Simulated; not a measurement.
Given:

MgTiNO:
```yaml
crystal:
  lattice:
    - [2.95139, 0.00000, 0.00000]
    - [0.00000, 2.95139, 0.00000]
    - [0.00000, 0.00000, 8.61527]
  atoms:
    - { symbol: Ti, position: [0.50000, 0.00000, 0.88460] }
    - { symbol: N, position: [0.00000, 0.50000, 0.87374] }
    - { symbol: Ti, position: [0.00000, 0.50000, 0.11540] }
    - { symbol: N, position: [0.50000, 0.00000, 0.12626] }
    - { symbol: Mg, position: [0.50000, 0.00000, 0.37635] }
    - { symbol: O, position: [0.00000, 0.50000, 0.37717] }
    - { symbol: Mg, position: [0.00000, 0.50000, 0.62365] }
    - { symbol: O, position: [0.50000, 0.00000, 0.62283] }
```

This is the PBEsol-relaxed structure.

**Question.** All from PBEsol (plane waves, PAW), unless another level is named. Predict the electronic character.

**Answer.** metallic (no gap).

**Question.** And the formation energy from the elements (no fitted shifts)?

**Answer.** -2.26 eV/atom.

**Question.** Give the density of states at the Fermi level.

**Answer.** 0.21 states/eV per atom (mean over ±0.08 eV).

Space group P4/nmm. The start of the workflow was typed in or built on a structure type; neither database checked (COD, Materials Project) lists it. Whether it is the stable phase at ambient conditions was not checked. Symmetry was held in the PBEsol relaxation; whether a distortion lowers the energy is not shown. The workflow began spin-polarised and lost its moments. The compound may be a true metal, but semilocal functionals without U, or a wrong spin order, can also close a gap. The references are the lowest solids computed at this level, not always the standard phases (solids in place of the gases).

Potentials: the earlier of the program's two PAW sets. The files were generated under PBE; for other functionals the program regenerates the frozen cores, and for LDA and PBEsol the local potential too.
